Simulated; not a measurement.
Here is the system:

HfBrN:
```xyz
6
Lattice="3.5831 0.0000 0.0000 0.0000 4.1420 0.0000 0.0000 0.0000 9.7848" Properties=species:S:1:pos:R:3 pbc="T T T"
Br     1.7915     2.0710     2.9546
Br     0.0000     0.0000     6.8302
N      1.7915     2.0710     9.4767
N      0.0000     0.0000     0.3081
Hf     0.0000     2.0710     0.8619
Hf     1.7915     0.0000     8.9229
```

This is the PBE-relaxed structure. Tensor components refer to the Cartesian frame of this cell.

Task: All from DFT-PBE with PAW potentials, unless another level is named. Give the band gap.

Result: 2.10 eV (smallest direct gap 2.10 eV).

Task: Next, the formation energy from the elements (no fitted shifts)?

Result: -1651 meV/atom.

Task: Predict the hole effective mass.

Result: 0.31 along x, 0.50 along y (mₑ).

Task: Give the valence-band maximum.

Result: at Γ.

Task: Next, the weight of the conduction-edge state by species (Voronoi cells)?

Result: Hf 72 %, N 27 %.

Task: Give the conduction-band minimum.

Result: on the Γ–Z line, 94 % of the way from Γ (k = 0.000, 0.000, 0.469) (2 equivalent valleys).

Space group Pmmn. The workflow started from an entry of the Crystallography Open Database (COD). Its standing as an ambient phase is unchecked. The PBE relaxation kept the symmetry of its start; whether a distortion lowers the energy is not shown. No spin polarisation was allowed. A crystal of weakly bound layers computed without a dispersion correction: the cell and the soft elastic constants depend strongly on that. The references are the lowest solids computed at this level, not always the standard phases (solids in place of the gases). Scalar-relativistic: spin–orbit coupling is off unless named, which matters more the heavier the elements.

Potentials: the later of the program's two PAW sets.
